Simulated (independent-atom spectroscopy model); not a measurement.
## Angle-resolved photoemission from 6.2 nm NbN on SiC

Calculated: angle-resolved photoelectron peak ratio of a uniform film on a substrate, with effective attenuation lengths from TPP-2M inelastic mean free paths (nominal band gaps) corrected for elastic scattering by the single-scattering albedo, Dirac-Hartree-Slater cross sections, magic-angle geometry in the dipole approximation. Angles are from the surface normal. Film NbN (7.54 g/cm³) on SiC (3.21 g/cm³), photon energy 1486.7 eV, peaks Nb 3p3/2 (film) and C 1s (substrate).

Attenuation lengths: 1.53 nm for the film peak in the film, 1.62 nm for the substrate peak in the film and 2.32 nm in the substrate.

The ratio is R = R∞·[1 − exp(−d/(L_f cos θ))]/exp(−d/(L_s cos θ)), with L_f and L_s the first two lengths and R∞ = 3.272 the ratio of the bulk signals, which holds the third.

```csv
emission angle (°),film/substrate ratio
0,147
10,157
20,189
30,269
```
